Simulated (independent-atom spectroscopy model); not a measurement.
X-ray reflectivity of C / WS₂ / V / Al₂O₃

Simulated: specular X-ray reflectivity by Parratt recursion with Névot-Croce roughness and Henke factors; no beam divergence or background; θ is the grazing angle of incidence, not 2θ. Photon energy 17479.3 eV; layers from the top.

| layer | density (g/cm³) | thickness (nm) | roughness of its top (nm) |
| --- | --- | --- | --- |
| C | 2.14 | 13.5 | 0.88 |
| WS₂ | 6.46 | 23.8 | 0.89 |
| V | 5.42 | 33.2 | 0.6 |
| Al₂O₃ | 3.95 | substrate | 0.24 |

```
θ (°)  log₁₀ R
 0.06     0.00
 0.07     0.00
 0.08     0.00
 0.09    -0.01
  0.1    -0.01
 0.11    -0.02
 0.12    -0.05
 0.13    -0.10
 0.14    -0.19
 0.15    -0.29
 0.16    -0.43
 0.17    -0.81
 0.18    -1.05
 0.19    -1.20
  0.2    -1.27
 0.21    -1.69
 0.22    -1.81
 0.23    -2.76
 0.24    -2.60
 0.25    -2.57
 0.26    -2.97
 0.27    -2.60
 0.28    -2.28
 0.29    -2.61
  0.3    -2.65
 0.31    -2.48
 0.32    -2.81
 0.33    -2.62
 0.34    -2.60
 0.35    -3.18
 0.36    -3.37
 0.37    -3.41
 0.38    -4.57
 0.39    -4.38
  0.4    -3.77
 0.41    -3.57
 0.42    -3.94
 0.43    -3.60
 0.44    -3.34
 0.45    -3.81
 0.46    -3.93
 0.47    -3.54
 0.48    -3.91
 0.49    -4.04
  0.5    -3.75
 0.51    -4.17
 0.52    -6.69
 0.53    -4.82
 0.54    -4.77
 0.55    -4.96
 0.56    -5.64
 0.57    -4.35
 0.58    -4.23
 0.59    -4.96
  0.6    -4.55
 0.61    -4.36
 0.62    -5.31
 0.63    -4.87
 0.64    -4.51
 0.65    -5.12
```

The reflectivity stays below one half from 0.16° on. Away from its ends the grid shows 12 minima deeper than 0.02 in log₁₀ R, and log₁₀ R is -5.1 at 0.65°. Above the critical angle this step would barely resolve the fastest fringes.
